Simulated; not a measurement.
AgI:
```
CELL_PARAMETERS angstrom
      4.47283     0.00000     0.00000
     -2.23641     3.87358     0.00000
      0.00000     0.00000    14.96926
ATOMIC_POSITIONS crystal
  Ag 0.00000 0.00000 0.32295
  Ag 0.00000 0.00000 0.82295
  Ag 0.66667 0.33333 0.42712
  Ag 0.33333 0.66667 0.92712
  I  0.00000 0.00000 0.01449
  I  0.00000 0.00000 0.51449
  I  0.66667 0.33333 0.23544
  I  0.33333 0.66667 0.73544
```

Relaxed with r²SCAN+D4. Special points in fractions of this cell's reciprocal vectors: Γ (0.000, 0.000, 0.000); M (0.500, 0.000, 0.000); K (0.333, 0.333, 0.000); A (0.000, 0.000, 0.500); L (0.500, 0.000, 0.500); H (0.333, 0.333, 0.500).

**Question.** List the band energies nearest the valence-band maximum at these points for DFT-r²SCAN+D4 with spin–orbit coupling with PAW potentials.

**Answer.** In eV from the valence-band maximum; about four levels below and three above (degenerate sets whole), none deeper than 8.9 eV; points with the same levels are listed once.

| k | below | above |
|---|---|---|
| Γ | -0.15 -0.15 0.00 0.00 | 1.69 1.69 2.98 2.98 |
| M | -0.75 -0.75 -0.44 -0.44 | 2.87 2.87 3.16 3.16 |
| K | -1.04 -1.01 -1.01 -0.95 | 3.73 3.73 3.97 3.97 |
| A | -0.08 -0.08 -0.08 -0.08 | 2.31 2.31 2.31 2.31 |
| L | -0.58 -0.58 -0.58 -0.58 | 3.24 3.24 3.24 3.24 |
| H | -0.95 -0.95 -0.92 -0.92 | 3.73 3.73 3.81 3.81 |

Space group P6_3mc. The workflow started from a Materials Project entry (that database holds measured and hypothetical structures alike). Its sites differ from those of the usual phase in this space group: another stacking or structure type. The r²SCAN+D4 relaxation kept the symmetry of its start; its stability against distortions is not shown here. No spin polarisation was allowed.

Potentials: the later of the program's two PAW sets.
